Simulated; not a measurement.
Here is the system:

InPt3 (Cu3Au type, space group No. 221), a = b = c = 4.049 Å, α = β = γ = 90.00°.

This is the PBE-relaxed structure.

Problem. All from plane-wave PAW PBE, unless another level is named. Give the formation energy from the elements (no fitted shifts).

Solution. -35 kJ/mol of atoms.

Problem. Next, the density of states at the Fermi level?

Solution. 0.87 states/eV per atom (mean over ±0.08 eV).

Space group Pm-3m (Cu3Au type). The workflow started from an entry of the Crystallography Open Database (COD). Whether it is the stable phase at ambient conditions was not checked. The PBE relaxation kept the symmetry of its start; whether a distortion lowers the energy is not shown. The run is not spin-polarised. The references are the lowest solids computed at this level, not always the standard phases. Spin–orbit coupling is left out wherever it is not named.

Potentials: the later of the program's two PAW sets.
